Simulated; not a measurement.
Data:

LiOsO$_{3}$:
```
LiOsO3
1.0
    2.51833     1.45396     4.40876
   -2.51833     1.45396     4.40876
    0.00000    -2.90792     4.40876
Li Os O
2 2 6
Cartesian
  0.00000   0.00000   9.46669
  0.00000   0.00000   2.85354
  0.00000   0.00000   6.61029
  0.00000   0.00000  13.22343
  0.65090  -1.46888   5.54024
  0.94663   1.29813   5.54024
 -1.59753   0.17074   5.54024
 -0.92080  -1.28322   7.74461
  1.57170  -0.15583   7.74461
 -0.65090   1.43904   7.74461
```
The run is spin-polarised; directions of the spins, atom by atom: 0 0 ↓ ↑ 0 0 0 0 0 0.

This is the PBEsol-relaxed structure.

Q: All from PBEsol in a plane-wave PAW code, unless another level is named. Predict the electronic character.

A: metallic (no gap).

Q: What about the formation energy from the elements (no fitted shifts)?

A: -1.38 eV/atom.

Q: Next, the density of states at the Fermi level?

A: 0.18 states/eV per atom (mean over ±0.08 eV).

Space group R3c. The first step of the workflow began from a Materials Project structure, measured or hypothetical; the Crystallography Open Database copy checked does not list it. Its standing as an ambient phase is unchecked. The cell was relaxed with PBEsol under the symmetry of its start, as lowered by the spin order; whether a distortion lowers the energy is not shown. Magnetic state: antiferromagnetic, chosen from 5 collinear starts compared on coarse meshes (ties went to the first, and starts can fall back to one state), not a proven ground state. No Hubbard U is applied. The references are the lowest solids computed at this level, not always the standard phases (solids in place of the gases). Scalar-relativistic: spin–orbit coupling is off unless named, which matters more the heavier the elements.

Potentials: the earlier of the program's two PAW sets. The files were generated under PBE; for other functionals the program regenerates the frozen cores, and for LDA and PBEsol the local potential too.
